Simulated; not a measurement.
Problem. InP (wurtzite, P6_3mc) is relaxed with plane-wave PAW r²SCAN. What lattice parameters of the conventional cell result?

Solution. a = 4.169 Å, c = 6.845 Å.

Problem. Is it a metal or does it have a gap at this level?

Solution. A gap of 1.10 eV, direct.

The first step of the workflow began from a Materials Project structure, measured or hypothetical; the Crystallography Open Database copy checked does not list it. It is not the phase usual at ambient conditions (space group No. 216). Symmetry was held in the r²SCAN relaxation; its stability against distortions is not shown here. Spin–orbit coupling is left out wherever it is not named.

Potentials: the later of the program's two PAW sets.
